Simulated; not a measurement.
# CoF₂ as a free-standing sheet: computed properties

CoF₂:
```
CELL_PARAMETERS angstrom
      3.13652     0.00000     0.00000
     -1.56826     2.71631     0.00000
      0.00000     0.00000    30.00000
ATOMIC_POSITIONS crystal
  F  0.66667 0.33333 0.46827
  Co 0.00000 0.00000 0.50000
  F  0.33333 0.66667 0.53173
```
The run is spin-polarised; directions of the spins, atom by atom: 0 ↑ 0.
The layer is periodic in x and y and isolated along z.

Method: r²SCAN+D4 (plane waves, PAW). Lattice and atoms are relaxed at this level; other levels are named.

### Structure

In-plane lattice: a = 3.137 Å
Distance between the outermost nuclei: 1.90 Å

### Electronic structure

- Band gap: 1.86 eV (indirect)
- Valence-band maximum: at M
- Conduction-band minimum: at K
- Ionisation potential (Kohn–Sham): 6.50 eV
- Electron affinity (Kohn–Sham): 4.65 eV
- Electron effective mass, in the valley at K: 7.5 mₑ

### Magnetism

- Magnetic order = ferromagnetic
- Net moment = 1.00 μB per atom

### Charges

- Bader charges: F -0.76, Co +1.51 e

Space group P-3m1 (1T MX2-type). The layer was typed in or built on a layer type; whether it exists free-standing was not checked. Symmetry was held in the r²SCAN+D4 relaxation; its stability against distortions is not shown here. Spin order of the final state: ferromagnetic, the only order run, not a proven ground state. The cell computed holds one magnetic atom, so no antiferromagnetic order was within reach. Other orbital occupations within this spin state were not tried. No Hubbard U is applied.

Potentials: the later of the program's two PAW sets.
